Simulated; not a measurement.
## GaFe4 and its competing phases

Computed with DFT PBE, scalar-relativistic, plane waves, PAW. Settings: cutoff 420 eV, Γ-centred meshes spaced at most about 0.3 Å⁻¹, and about 0.25 Å⁻¹ or finer for metals (2π included), Gaussian smearing. Spin is collinear.

Energies over the elements count from the elements' standard structures at the same level, with no fitted energy shifts.

These are static total energies at zero pressure. Another magnetic order may lie lower.

The competitors are the elements and 6 reference phases of this chemical system (from databases or known types: Ga3Fe, Ga4Fe3, GaFe, GaFe2, GaFe3, GaFe4), relaxed at the same level; other known phases may be missing.

The candidate was reached from: a relaxed cell, shaken at random and relaxed again.

```
Ga Fe
1.0
     0.00000    9.99959    2.10403
     1.44632    0.00000    2.10403
     1.44632    9.99959    0.00000
Ga Fe
1 4
Direct
  0.90616 0.90616 0.09384
  0.42133 0.62596 0.37404
  0.82511 0.22532 0.77468
  0.22532 0.82511 0.17489
  0.62596 0.42133 0.57867
```

The lowest competing mixture at this composition:

| phase | space group | source | share of atoms | ΔE_f (eV/atom) |
| --- | --- | --- | --- | --- |
| Fe | - | element | 0.2000 | -0.0018 |
| GaFe3 | Pm-3m (No. 221) | COD | 0.8000 | -0.126 |

The lowest database cell of Fe (-0.0018) lies slightly below the reference, hence the non-zero entry.

Q: What are the hull's energy here, the candidate's formation energy and its margin?

A: The hull lies at -0.101 eV/atom, the weighted sum of the last column. The candidate has 0.008 eV/atom, which is 109 meV/atom above it (110 meV/atom from unrounded values). The guess has relaxed into a known cell: it matches a Materials Project cell. It is metastable at best. Whether it is a true minimum wasn't tested by phonons. It carries parallel moments up to 2.3 μB.
